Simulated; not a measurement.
NaNbO₃ (space group P4/mbm)

```yaml
crystal:
  lattice:
    - [5.47795, 0.00000, 0.00000]
    - [0.00000, 5.47795, 0.00000]
    - [0.00000, 0.00000, 3.96065]
  atoms:
    - { symbol: Na, position: [0.00000, 0.50000, 0.50000] }
    - { symbol: Na, position: [0.50000, 0.00000, 0.50000] }
    - { symbol: Nb, position: [0.50000, 0.50000, 0.00000] }
    - { symbol: Nb, position: [0.00000, 0.00000, 0.00000] }
    - { symbol: O, position: [0.80346, 0.69654, 0.00000] }
    - { symbol: O, position: [0.19654, 0.30346, 0.00000] }
    - { symbol: O, position: [0.30346, 0.80346, 0.00000] }
    - { symbol: O, position: [0.69654, 0.19654, 0.00000] }
    - { symbol: O, position: [0.00000, 0.00000, 0.50000] }
    - { symbol: O, position: [0.50000, 0.50000, 0.50000] }
```

This relaxed cell (volume V₀) is scaled evenly in all directions, its shape held. The atoms relax within the cell's symmetry.

Method: r2SCAN (plane waves to 500 eV, PAW, scalar-relativistic). k mesh 6×6×8 (Γ-centred), Fermi-Dirac smearing 0.05 eV. The energy includes the smearing's −TS. The relaxing atoms change the space group within the scan (P4/mmm at V/V₀ = 1.160), so nothing is fitted. NaNbO3 is run without spin polarisation. NaNbO3 was relaxed with its symmetry unable to fall. This is one of several known forms of NaNbO3; the measured ambient cells at hand have space group No. 57. ΔE is measured from the relaxed starting cell.

### Question
Give the computed ΔE (eV/atom) at V/V₀ = 0.880, 0.920, 0.960, 1.040, 1.120.

### Answer
```csv
V/V₀,ΔE (eV/atom)
0.880,0.1047
0.920,0.0427
0.960,0.0098
1.040,0.0084
1.120,0.0653
```

(Under strain, the slope of the energy per volume gives the stress and its curvature an elastic modulus.)
